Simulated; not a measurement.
Two-dimensional WP$_{4}$Si$_{2}$, first-principles data

WP$_{4}$Si$_{2}$:
```yaml
crystal:
  lattice:
    - [3.45633, 0.00000, 0.00000]
    - [-1.72817, 2.99327, 0.00000]
    - [0.00000, 0.00000, 45.00000]
  atoms:
    - { symbol: P, position: [0.33333, 0.66667, 0.39692] }
    - { symbol: Si, position: [0.66667, 0.33333, 0.41920] }
    - { symbol: P, position: [0.66667, 0.33333, 0.46864] }
    - { symbol: W, position: [0.00000, 0.00000, 0.50000] }
    - { symbol: P, position: [0.66667, 0.33333, 0.53136] }
    - { symbol: Si, position: [0.66667, 0.33333, 0.58080] }
    - { symbol: P, position: [0.33333, 0.66667, 0.60308] }
```
The layer is periodic in x and y and isolated along z.

Method: DFT-r²SCAN+D4 with PAW potentials. Lattice and atoms are relaxed at this level; other levels are named.

### Structure

```yaml
In-plane lattice: a = 3.456 Å
distance_between_the_outermost_nuclei: 9.28 Å
```

### Electronic structure

```yaml
band_gap: 0.58 eV (direct)
valence_band_maximum: at K
conduction_band_minimum: at K
Ionisation potential (Kohn–Sham): 5.18 eV
Electron affinity (Kohn–Sham): 4.60 eV
Electron effective mass, in the valley at K: 0.17 mₑ
Hole effective mass, in the valley at K: 0.20 mₑ
Electron effective mass with spin–orbit coupling, in the valley at K: 0.093 mₑ
Hole effective mass with spin–orbit coupling, in the valley at K: 0.10 mₑ
Gap with spin–orbit coupling: 0.34 eV
HSE06 gap on the r²SCAN+D4 cell: 0.80 eV
HSE06 ionisation potential: 5.31 eV
```

### Charges

```yaml
bader_charges: P -1.60 to -1.13, Si +2.17, W +1.12 e
```

Space group P-6m2 (MA2Z4 (prismatic core, outer Z over the empty site)-type). The layer was typed in or built on a layer type; whether it exists free-standing was not checked. The r²SCAN+D4 relaxation kept the symmetry of its start; whether a distortion lowers the energy is not shown. The run is not spin-polarised. Spin–orbit coupling is left out wherever it is not named.

Potentials: the later of the program's two PAW sets.
